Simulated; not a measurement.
The relaxed structure here is a generated cell of InSb: the first start was made by placing the elements on the sites of a structure type, and the end was not matched to a known phase here, so it may be hypothetical. Known forms of InSb include space group No. 216.

The end point of a relaxation of InSb. Space group P6₃/mmc (No. 194), NiAs type. Level of theory: r2SCAN (plane waves to 500 eV, PAW, scalar-relativistic).

Space group P6₃/mmc (No. 194); a = 4.2492 Å, b = 4.2492 Å, c = 7.2996 Å, α = 90.00°, β = 90.00°, γ = 120.00°

| atom | site | symmetry | x | y | z |
|---|---|---|---|---|---|
| In | 2a | -3m. | 0.0000 | 0.0000 | 0.0000 |
| Sb | 2c | -6m2 | 0.3333 | 0.6667 | 0.2500 |

| Quantity | Result |
|---|---|
| Volume per atom | 28.54 Å³ |
| Density | 6.88 g/cm³ |
| Band gap | zero (metallic) |
| Density of states at the Fermi level | about 0.48 states/eV/atom (0.05 eV Fermi–Dirac broadening, 13×13×7 k-mesh) |
| Shortest distances | In–Sb 3.06 Å |
| k-mesh | 13×13×7 |

Band energies at high-symmetry points (eV from the Fermi level; labels of this space group; no spin-orbit coupling), from −5 eV up to 3.8 eV:

```
point                                          energies
-----  ------------------------------------------------
Γ                -0.43 -0.37 -0.11 -0.11 0.52 0.52 2.65
M      -4.21 -4.12 -3.47 -2.09 0.31 1.11 1.62 2.53 2.72
K                   -3.57 -3.40 -2.70 -2.70 -2.46 -2.46
A             -4.37 -4.37 0.23 0.23 0.23 0.23 2.11 2.11
L         -1.57 -1.57 -1.26 -1.26 -0.47 -0.47 3.38 3.38
H           -3.88 -3.88 -0.19 -0.19 0.44 0.44 2.26 2.26
```

No spin polarisation in the result.

The run could not lose the symmetry of its start; a randomly shaken copy of 8 atoms returns to this structure.

All atoms sit on sites fixed by symmetry, so only the cell could relax.
